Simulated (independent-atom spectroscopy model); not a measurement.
Model calculation of the refractive index n = 1 − δ + i β from Henke atomic scattering factors, independent atoms; the tables cover 30 eV to 30 keV.

The intended calculation: PrTlPd, density 10.746 g/cm³, photon energy 4510.8 eV.

**Question.** This was typed. What does the program do?

```yaml
formula: PrTlPd
density: 10746   # g/cm3
photon_energy: 4510.8   # eV
```

**Answer.** It runs and returns δ = 8.377e-02, β = 1.766e-02. The density was typed in kg/m³, 1000 times too large, and δ and β scale with it. The sound input gives δ = 8.377e-05 and β = 1.766e-05.
